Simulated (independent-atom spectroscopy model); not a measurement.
Model calculation of the refractive index n = 1 − δ + i β from Henke atomic scattering factors, independent atoms; the tables cover 30 eV to 30 keV.

The intended calculation: BeCo₂O₄, density 5.607 g/cm³, photon energy 2984.3 eV.

Question: The run returned δ = 1.242e-05 and β = 8.305e-07. What was wrong with the input?

Answer: The density was typed ten times too small, and δ and β scale with it. The sound input gives δ = 1.242e-04 and β = 8.305e-06. The typed input was:

```yaml
formula: BeCo2O4
density: 0.5607   # g/cm3
photon_energy: 2984.3   # eV
```
